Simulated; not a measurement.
# Computed properties of BiB

BiB:
```
CELL_PARAMETERS angstrom
      3.63426     0.00000     0.00000
     -1.81713     3.14736     0.00000
      0.00000     0.00000     3.34371
ATOMIC_POSITIONS crystal
  B  0.00000 0.00000 0.00000
  Bi 0.66667 0.33333 0.50000
```

Space group P-6m2 (No. 187); conventional cell a = 3.6343 Å, b = 3.6343 Å, c = 3.3437 Å, α = 90.00°, β = 90.00°, γ = 120.00°.

Method: DFT-r²SCAN with PAW potentials. Geometry: relaxed at this level of theory. Other levels are named where they apply.

### Cell and energy

| Property | Result |
|---|---|
| Volume per atom | 19.12 Å³ |
| Density | 9.54 g/cm³ |
| Formation energy from the elements (no fitted shifts) | 1.43 eV/atom |

### Electronic structure

| Item | Value |
|---|---|
| Electronic character | metallic (no gap) |
| Density of states at the Fermi level | 0.44 states/eV per atom (mean over ±0.08 eV) |
| Gap with spin–orbit coupling | none (metallic) |

### Mechanics

| Quantity | Result |
|---|---|
| Bulk modulus (Birch–Murnaghan fit) | 74.3 GPa |
| Pressure derivative B′ | 4.3 |
| Elastic constants (relaxed ions, GPa) | C11 = 122, C12 = 37.9, C13 = 46.4, C33 = 183, C44 = 15.2 |
| Mechanical stability | stable (all eigenvalues of C positive) |
| Hill bulk and shear moduli | 74.9 and 29.8 GPa |
| Young's modulus | 78.9 GPa |
| Poisson's ratio | 0.32 |
| Debye temperature from the elastic constants | 220 K |

### Phonons

| Item | Value |
|---|---|
| Highest zone-centre frequency | 250 cm⁻¹ |
| Zone-centre stability | unstable, softest mode 141i cm⁻¹ |

### Charges

| Item | Value |
|---|---|
| Bader charges | B -0.52, Bi +0.52 e |

The cell is a constructed one: a structure type filled with these elements; neither database checked (COD, Materials Project) lists it. Whether it is the stable phase at ambient conditions was not checked. The cell was relaxed with r²SCAN under the symmetry of its start. As this level gives no gap, shear constants depend on the k-mesh and smearing (Fermi–Dirac, 0.1 eV here). As this level gives no gap, phonon frequencies hold no LO–TO term and depend on the k-mesh and smearing (Fermi–Dirac, 0.1 eV here). The references are the lowest solids computed at this level, not always the standard phases. Scalar-relativistic: spin–orbit coupling is off unless named, which matters more the heavier the elements.

Potentials: the later of the program's two PAW sets.
